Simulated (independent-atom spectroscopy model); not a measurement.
Calculated with the Sherman equation for a thick sample under monochromatic light: primary fluorescence only, ideal detector. Only a fixed set of main lines is modelled (Kα, Kβ; from Sc Lℓ, Lη, Lα, Lβ1-4,6,15, Lγ1-3; from Gd Mα and Mβ, which are rough), and Siegbahn partners within 80 eV are merged at their weighted mean. Lines under 1 keV or 0.3 % are left out. Conditions: 40 keV photons, incidence 90°, take-off 30° from the surface.

Question: Every element of the compound shows at least one peak. Which elements are present, and in what ratio?

```tsv
energy (keV)	relative intensity
4.649	0.48
5.042	0.31
9.362	0.33
9.443	3.0
10.854	0.46
11.071	2.8
11.235	0.58
11.248	0.94
12.942	0.47
33.034	53.3
33.442	100.0
37.720	12.2
37.801	23.8
38.728	8.1
```

Answer: La₃Pt₄. Assignments: 4.649 La Lα1,2, 5.042 La Lβ1, 9.362 Pt Lα2, 9.443 Pt Lα1, 10.854 Pt Lβ4, 11.071 Pt Lβ1, 11.235 Pt Lβ3, 11.248 Pt Lβ2,15, 12.942 Pt Lγ1, 33.034 La Kα2, 33.442 La Kα1, 37.720 La Kβ3, 37.801 La Kβ1, 38.728 La Kβ2. In a thick sample the intensity ratios also depend on absorption in the matrix, so the composition follows only by matching a full calculation.
